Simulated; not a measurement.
An input:

Input:
```yaml
crystal:
  lattice:
    - [0.0, 2.92, 2.92]
    - [2.92, 0.0, 2.92]
    - [2.92, 2.92, 0.0]
  atoms:
    - { symbol: Cu, position: [0.75, 0.75, 0.75] }
    - { symbol: Cu, position: [0.5, 0.5, 0.5] }
    - { symbol: Se, position: [0.0, 0.0, 0.0] }
kpoints:
  mp_grid: { grid: [7, 7, 7] }
basis: { xc_grid: 2 }
hamiltonian:
  xc: pbe
  pseudopotentials: { kind: paw }
scf:
  occupations: { method: gaussian, width: 0.05 }
relax:
  f_tol: 0.02
  max_steps: 150
  cell: {}
output: { eigenvalues: true }
```

**Question.** How many symmetry operations and irreducible k-points will the run report?

**Answer.** 24 operations, 20 of 343 k-points.

**Question.** With a cutoff of 420 eV, how many plane waves at Γ?

**Answer.** 941.

It took around 16 core-seconds (rough) on shared server cores.

Space group F-43m. The workflow started from an entry of the Crystallography Open Database (COD). Its standing as an ambient phase is unchecked. The cell was relaxed with PBE under the symmetry of its start; whether a distortion lowers the energy is not shown. No spin polarisation was allowed.

Potentials: the later of the program's two PAW sets.

The program is a plane-wave DFT code.
